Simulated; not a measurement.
**ThRu (CrB-type structure)**

Level of theory: DFT, LDA, scalar-relativistic, no spin polarisation; plane waves to 420 eV with PAW datasets, 8×8×8 k-mesh, Gaussian smearing of 0.05 eV. The datasets are the program's generated set soft_2.

```xyz
4
Lattice="1.9027 -5.7106 0.0000 1.9027 5.7106 0.0000 0.0000 0.0000 3.8875" Properties=species:S:1:pos:R:3 pbc="T T T"
Th    1.9027   -4.1523    0.9719
Th    1.9027    4.1523    2.9156
Ru    1.9027   -1.0740    0.9719
Ru    1.9027    1.0740    2.9156
```

This is a trial structure made by placing the elements on a prototype's sites, so it needn't be the stable form.

Cell and atoms are those of this level's equilibrium.

The cell has space group Cmcm (read at 0.01 Å). In it the stress is -0.03, 0.02, 0.00, 0.00, 0.00, 0.00 GPa and the largest force component 0.003 eV/Å. Each change below starts from this cell, without further relaxation. Stress is in GPa, positive in compression, in the order xx, yy, zz, yz, xz, xy; energies are counted from the cell above and are free energies with the smearing's entropy, which match forces and stress in a metal.

Q: One atom was moved along a Cartesian axis, and these forces appeared. Which atom, and about how far?
| atom | Fx (eV/Å) | Fy | Fz |
| --- | --- | --- | --- |
| Th1 | 0.000 | -0.001 | 0.048 |
| Th2 | 0.000 | 0.000 | -0.108 |
| Ru3 | 0.000 | -0.002 | 0.052 |
| Ru4 | 0.000 | 0.003 | 0.009 |

A: Atom 2 (Th) is moved by 0.02 Å along z; the energy changes by 1.1 meV per cell.

Q: What stress follows from an engineering strain of -2 % in xx, atoms carried along?

A: 5.24, 1.96, 2.78, 0.00, 0.00, 0.00 GPa; the energy changes by 26.7 meV per cell.
The change of the stress over the strain gives a clamped-atom stiffness of about 264 GPa for this component, a secant value that lies under the elastic constant in tension and over it in compression, by several per cent for each per cent of strain.
In a harmonic crystal the energy would rise by V(½Cε² − σ₀ε), with σ₀ the stress of the unstrained cell, = 27.5 meV, which matches.

These numbers lack spin–orbit coupling.

Timing: 3 timed runs behind this (LDA single point; inputs of 4 atoms) took 7.5 to 29 s of wall time each, on 4 threads (processor not recorded). The program was a development build.
